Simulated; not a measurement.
A structure of BaTiO₃ relaxed with PBEsol (plane waves to 420 eV, PAW, scalar-relativistic); single points at other levels follow on the same geometry (PAW; PBEsol+SOC at 420 eV on a 8×8×8 k-mesh; spin-orbit coupling only where +SOC is written). Space group R3m (No. 160).

```yaml
crystal:
  lattice:
    - [2.81753, 1.62670, 2.30856]
    - [-2.81753, 1.62670, 2.30856]
    - [0.00000, -3.25340, 2.30856]
  atoms:
    - { symbol: Ba, position: [0.00724, 0.00724, 0.00724] }
    - { symbol: Ti, position: [0.49623, 0.49623, 0.49623] }
    - { symbol: O, position: [0.02546, 0.51927, 0.51927] }
    - { symbol: O, position: [0.51927, 0.02546, 0.51927] }
    - { symbol: O, position: [0.51927, 0.51927, 0.02546] }
```

| level | gap (eV) | kind | conduction minimum |
|---|---|---|---|
| PBEsol | 2.32 | indirect | Γ |
| PBEsol+SOC | 2.31 | indirect | Γ |

The shift from spin-orbit coupling is approximate. No spin polarisation in the result.

It was reached from a disturbed copy of a Pm-3m (No. 221) cell (cubic perovskite type), against which it lies -0.004 eV/atom.

The first start was generated by placing the elements on the sites of a structure type. A measured structure of BaTiO3 has the same space group, R3m (No. 160); the sites were not compared with it. Another known form has space group No. 99.
